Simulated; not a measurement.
**Question.** Each is relaxed and computed with an electronic-structure code at the PBEsol level (PAW). Which is the only metal?
A. B4C, Cm (Pearson symbol mS30)
B. ZrB2, MoSi2 or CaC2 type
C. BAs, P6_422 (B on 3c, As on 3d)
D. Sr2ZrTiO6, P4/mmm (Pearson symbol tP10)

**Answer.** B, ZrB2, MoSi2 or CaC2 type. ZrB2: metal; BAs: gap 0.31 eV (indirect); Sr2ZrTiO6: gap 1.84 eV (indirect); B4C: gap 2.82 eV (indirect). Constructed cells (a structure type filled with these elements, in neither database checked): ZrB2, MoSi2 or CaC2 type. Typed or built starts, not in the databases checked: BAs, P6_422 (B on 3c, As on 3d); Sr2ZrTiO6, P4/mmm (Pearson symbol tP10). Not the usual ambient phase: ZrB2, MoSi2 or CaC2 type; BAs, P6_422 (B on 3c, As on 3d). Standing as an ambient phase not checked: B4C, Cm (Pearson symbol mS30). Began spin-polarised and lost the moments: Sr2ZrTiO6, P4/mmm (Pearson symbol tP10). Unstable at this level: Sr2ZrTiO6, P4/mmm (Pearson symbol tP10). All cells were relaxed under the symmetry of their starts (and spin orders); stability against distortions was not tested throughout. Rows with no word on spin ran without spin polarisation. Scalar-relativistic: spin–orbit coupling is off unless named, which matters more the heavier the elements.

Potentials: the earlier of the program's two PAW sets. The files were generated under PBE; for other functionals the program regenerates the frozen cores, and for LDA and PBEsol the local potential too.
